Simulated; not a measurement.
# AcIr2, relaxed from a MoPt2-type start to space group I4/mmm (read at 0.02 Å)

Level of theory: DFT, PBEsol, scalar-relativistic, no spin polarisation; plane waves to 600 eV with PAW datasets, 12×12×12 k-mesh, Gaussian smearing of 0.05 eV; PAW files: the program's generated set soft_2.

```
Ac Ir
1.0
    -1.78929    1.78929    5.08862
     1.78929   -1.78929    5.08862
     1.78929    1.78929   -5.08862
Ac Ir
1 2
Direct
  0.00000 0.00000 0.00000
  0.71825 0.71825 0.00000
  0.28175 0.28175 0.00000
```

The start was a prototype's sites filled with these elements, not a measured cell.

Question: Which orbitals carry the states at the Fermi level, and how many states are there?

Answer: Within 0.1 eV of it: Ir 5d 71 %, Ac 6d 18 % (shares among the projected shells; no valence p shell of Ir is among them; no valence p shell of Ac is among them). The density of states at the Fermi level is about 4.2 states/eV per cell, averaged over 0.3 eV.

Density of states (tetrahedra, averaged over 0.3 eV; states/eV per cell of 3 atoms; energy in eV from the Fermi level; projections on Löwdin-orthogonalised atomic orbitals, summed over sites):

| E | total | Ir 5d | Ac 6d | Ir 6s | Ac 5f | Ac 7s |
| --- | --- | --- | --- | --- | --- | --- |
| -5.80 | 0.89 | 0.28 | 0.16 | 0.35 | 0.02 | 0.04 |
| -5.50 | 1.81 | 0.96 | 0.31 | 0.41 | 0.03 | 0.04 |
| -5.20 | 2.30 | 1.44 | 0.37 | 0.37 | 0.04 | 0.03 |
| -4.90 | 2.78 | 2.05 | 0.29 | 0.30 | 0.07 | 0.02 |
| -4.60 | 4.78 | 4.07 | 0.23 | 0.29 | 0.10 | 0.02 |
| -4.30 | 2.08 | 1.82 | 0.13 | 0.05 | 0.04 | 0.01 |
| -4.00 | 3.84 | 2.91 | 0.46 | 0.13 | 0.07 | 0.18 |
| -3.70 | 5.31 | 3.90 | 0.63 | 0.19 | 0.10 | 0.35 |
| -3.40 | 3.62 | 2.85 | 0.36 | 0.14 | 0.09 | 0.08 |
| -3.10 | 3.32 | 2.45 | 0.44 | 0.14 | 0.08 | 0.11 |
| -2.80 | 3.54 | 2.61 | 0.46 | 0.16 | 0.09 | 0.09 |
| -2.50 | 3.43 | 2.58 | 0.38 | 0.16 | 0.12 | 0.06 |
| -2.20 | 4.97 | 3.65 | 0.57 | 0.24 | 0.19 | 0.11 |
| -1.90 | 4.41 | 3.34 | 0.52 | 0.14 | 0.18 | 0.08 |
| -1.60 | 3.79 | 3.02 | 0.31 | 0.12 | 0.16 | 0.03 |
| -1.30 | 3.81 | 3.27 | 0.25 | 0.07 | 0.09 | 0.04 |
| -1.00 | 4.51 | 4.00 | 0.19 | 0.09 | 0.11 | 0.05 |
| -0.70 | 2.43 | 1.99 | 0.19 | 0.08 | 0.06 | 0.06 |
| -0.40 | 2.53 | 1.81 | 0.41 | 0.10 | 0.07 | 0.08 |
| -0.10 | 4.55 | 3.28 | 0.73 | 0.18 | 0.13 | 0.12 |
| 0.20 | 3.33 | 2.03 | 0.79 | 0.15 | 0.13 | 0.12 |
| 0.50 | 2.35 | 1.12 | 0.74 | 0.14 | 0.13 | 0.10 |
| 0.80 | 2.27 | 0.95 | 0.84 | 0.12 | 0.15 | 0.08 |
| 1.10 | 3.24 | 1.22 | 1.36 | 0.15 | 0.23 | 0.09 |
| 1.40 | 2.62 | 0.92 | 1.09 | 0.13 | 0.23 | 0.07 |
| 1.70 | 1.81 | 0.57 | 0.76 | 0.08 | 0.19 | 0.06 |
| 2.00 | 1.10 | 0.38 | 0.44 | 0.04 | 0.13 | 0.03 |
| 2.30 | 1.78 | 0.41 | 0.82 | 0.07 | 0.27 | 0.07 |
| 2.60 | 2.41 | 0.42 | 1.03 | 0.12 | 0.55 | 0.08 |
| 2.90 | 2.46 | 0.36 | 1.00 | 0.12 | 0.66 | 0.07 |

With 55 valence electrons in the calculation's cell and no magnetic order, the bands, two electrons each, can't all be full or empty: band theory demands a metal. (Only strong correlation, outside this picture, could make a Mott insulator of it.)

Scalar-relativistic only: spin–orbit splittings of the heavy atoms' levels are missing.

The PBEsol single point behind this (3 atoms in its input) needed 23 s of wall time on 4 threads (processor not recorded). The program was a development build.
